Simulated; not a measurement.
Polymorphs of BeTe, each relaxed with plane-wave PAW PBEsol:

A: rock salt (Fm-3m)
a = 5.3014 Å, b = 5.3014 Å, c = 5.3014 Å, α = 90.00°, β = 90.00°, γ = 90.00°

| atom | site | symmetry | x | y | z |
|---|---|---|---|---|---|
| Be | 4a | m-3m | 0.0000 | 0.0000 | 0.0000 |
| Te | 4b | m-3m | 0.5000 | 0.5000 | 0.5000 |

B: zinc blende (F-43m)
a = 5.604 Å, b = 5.604 Å, c = 5.604 Å, α = 90.00°, β = 90.00°, γ = 90.00°

| atom | site | symmetry | x | y | z |
|---|---|---|---|---|---|
| Te | 4c | -43m | 0.2500 | 0.2500 | 0.2500 |
| Be | 4a | -43m | 0.0000 | 0.0000 | 0.0000 |

Q: Rank these by energy per atom at 0 K (lowest first), as PBEsol gives it.

A: B (+0 meV/atom), A (+448 meV/atom)

Q: Give each one's gap.

A: A no gap; B 1.84 eV.

Typed or built starts, not in the databases checked: A. Unstable at this level: A. All cells were relaxed under the symmetry of their starts (and spin orders); stability against distortions was not tested throughout. Scalar-relativistic: spin–orbit coupling is off unless named, which matters more the heavier the elements.

Energies hold the estimated change up to a 700 eV cutoff; steps of a few meV lie near the error of the meshes.

Potentials: the later of the program's two PAW sets.
